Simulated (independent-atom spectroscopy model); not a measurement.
Model calculation of the specular X-ray reflectivity by Parratt recursion with Névot-Croce roughness and Henke factors; no beam divergence or background; θ is the grazing angle of incidence, not 2θ. Photon energy 8047.8 eV (λ = 1.5406 Å).

Q: A film of TiN lies on Si (density 2.33 g/cm³, roughness 0.54 nm). What thickness, density and surface roughness give this curve?

(θ (°), log₁₀ R): (0.100, -0.02), (0.150, -0.03), (0.200, -0.05), (0.250, -0.08), (0.300, -0.17), (0.350, -0.55), (0.400, -1.78), (0.450, -1.47), (0.500, -1.55), (0.550, -2.18), (0.600, -3.00), (0.650, -2.38), (0.700, -2.37), (0.750, -2.81), (0.800, -4.04), (0.850, -3.36), (0.900, -3.06), (0.950, -3.23), (1.000, -3.92), (1.050, -5.05), (1.100, -3.87), (1.150, -3.74), (1.200, -4.02), (1.250, -4.94), (1.300, -5.07), (1.350, -4.42), (1.400, -4.39), (1.450, -4.74), (1.500, -5.58), (1.550, -5.33), (1.600, -4.97), (1.650, -5.02), (1.700, -5.38), (1.750, -5.86), (1.800, -5.69), (1.850, -5.52), (1.900, -5.61), (1.950, -5.91), (2.000, -6.17), (2.050, -6.10)

A: The curve was made with thickness 17.9 nm, density 5.18 g/cm³ and roughness 0.93 nm. In a fit the fringe spacing fixes the thickness, the fringe contrast, and the critical angle where the film's is the higher one, the density, and the decay at high angle the roughness. Three successive clear minima on this grid, from 1.5° to 2°, give λ/(2Δsin θ) ≈ 18 nm without a refraction correction.
